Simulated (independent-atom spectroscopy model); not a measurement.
# Nd₂CuO₄: X-ray fluorescence

Material: Nd₂CuO₄, density 7.295 g/cm³ (from a cell in the Crystallography Open Database). Simulated primary fluorescence of a thick homogeneous sample (Sherman equation, xraylib cascade cross sections); no secondary enhancement or detector response. Only a fixed set of main lines is modelled (Kα, Kβ; from Sc Lℓ, Lη, Lα, Lβ1-4,6,15, Lγ1-3; from Gd Mα and Mβ, which are rough), and Siegbahn partners within 80 eV are merged at their weighted mean. Lines under 1 keV or 0.3 % are left out.

Conditions: 8.048 keV photons, incidence 30°, take-off 60° from the surface.

```
energy (keV)  assignment  relative intensity  depth (μm)
       4.633       Nd Lℓ                 3.6         1.5
       5.146       Nd Lη                 1.5         1.6
       5.228    Nd Lα1,2               100.0         1.6
       5.722      Nd Lβ1                58.1         1.8
       5.723      Nd Lβ4                 6.3         1.8
       5.829      Nd Lβ3                 9.5         1.8
       5.893      Nd Lβ6                 1.0         1.8
       6.090   Nd Lβ2,15                18.3         1.8
       6.604      Nd Lγ1                 8.2         1.5
       6.894    Nd Lγ2,3                 2.9         1.4
```

The depth is the 1/e sampling depth of each line in this geometry.

No peak is listed for Cu, O: its lines are not excited, lie outside the range or fall under the cut.
